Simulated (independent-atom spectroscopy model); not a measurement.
Calculated: specular X-ray reflectivity by Parratt recursion with Névot-Croce roughness and Henke factors; no beam divergence or background; θ is the grazing angle of incidence, not 2θ. Photon energy 8047.8 eV (λ = 1.5406 Å).

Question: A film of In lies on Al₂O₃ (density 3.95 g/cm³, roughness 0.18 nm). What thickness, density and surface roughness give this curve?

(θ (°), log₁₀ R): (0.070, -0.02), (0.090, -0.02), (0.110, -0.03), (0.130, -0.04), (0.150, -0.04), (0.170, -0.05), (0.190, -0.06), (0.210, -0.07), (0.230, -0.08), (0.250, -0.09), (0.270, -0.11), (0.290, -0.14), (0.310, -0.18), (0.330, -0.26), (0.350, -0.45), (0.370, -0.70), (0.390, -0.91), (0.410, -1.07), (0.430, -1.28), (0.450, -1.29), (0.470, -1.55), (0.490, -1.59), (0.510, -1.60), (0.530, -1.88), (0.550, -1.90), (0.570, -1.85), (0.590, -2.10), (0.610, -2.22), (0.630, -2.08), (0.650, -2.23), (0.670, -2.51), (0.690, -2.36), (0.710, -2.33), (0.730, -2.62), (0.750, -2.73), (0.770, -2.52), (0.790, -2.62), (0.810, -2.97), (0.830, -2.86), (0.850, -2.71), (0.870, -2.91), (0.890, -3.23), (0.910, -2.99), (0.930, -2.91), (0.950, -3.19), (0.970, -3.43), (0.990, -3.13), (1.010, -3.11), (1.030, -3.46), (1.050, -3.60)

Answer: The curve was made with thickness 54 nm, density 6.59 g/cm³ and roughness 0.58 nm. In a fit the fringe spacing fixes the thickness, the fringe contrast, and the critical angle where the film's is the higher one, the density, and the decay at high angle the roughness. Three successive clear minima on this grid, from 0.81° to 0.97°, give λ/(2Δsin θ) ≈ 55 nm without a refraction correction.
